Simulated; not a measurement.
SrCd$_{2}$Sb$_{2}$ in space group P-3m1 (No. 164; Sr on 1a, Cd on 2d, Sb on 2d) under volume change, plane-wave PAW r²SCAN, shape and atoms relaxed at each volume.

```json
[
 {"V (Å³/atom)": "28.020", "E − E(relaxed) (meV/atom)": "38.9", "P (GPa)": "4.88", "gap on the k-mesh (eV)": "0.54"},
 {"V (Å³/atom)": "28.943", "E − E(relaxed) (meV/atom)": "16.3", "P (GPa)": "2.99", "gap on the k-mesh (eV)": "0.48"},
 {"V (Å³/atom)": "29.867", "E − E(relaxed) (meV/atom)": "3.9", "P (GPa)": "1.38", "gap on the k-mesh (eV)": "0.42"},
 {"V (Å³/atom)": "30.791", "E − E(relaxed) (meV/atom)": "0.0", "P (GPa)": "0.00", "gap on the k-mesh (eV)": "0.36"},
 {"V (Å³/atom)": "31.714", "E − E(relaxed) (meV/atom)": "3.4", "P (GPa)": "-1.16", "gap on the k-mesh (eV)": "0.30"},
 {"V (Å³/atom)": "32.638", "E − E(relaxed) (meV/atom)": "13.0", "P (GPa)": "-2.16", "gap on the k-mesh (eV)": "0.24"},
 {"V (Å³/atom)": "33.562", "E − E(relaxed) (meV/atom)": "27.9", "P (GPa)": "-3.00", "gap on the k-mesh (eV)": "0.18"}
]
```

**Question.** What does a third-order Birch–Murnaghan fit give for V₀, B₀ and B′?

**Answer.** V₀ = 30.80 Å³/atom, B₀ = 42.0 GPa, B′ = 4.4.

**Question.** How does the gap respond to pressure near equilibrium?

**Answer.** dE_g/d ln V ≈ -2.0 eV, so dE_g/dP = −(dE_g/d ln V)/B₀ ≈ 48 meV/GPa (for the gap sampled on this mesh).

The workflow started from an entry of the Crystallography Open Database (COD). Its standing as an ambient phase is unchecked. Symmetry was held in the r²SCAN relaxation; whether a distortion lowers the energy is not shown. Scalar-relativistic: spin–orbit coupling is off unless named, which matters more the heavier the elements.

Potentials: the later of the program's two PAW sets.
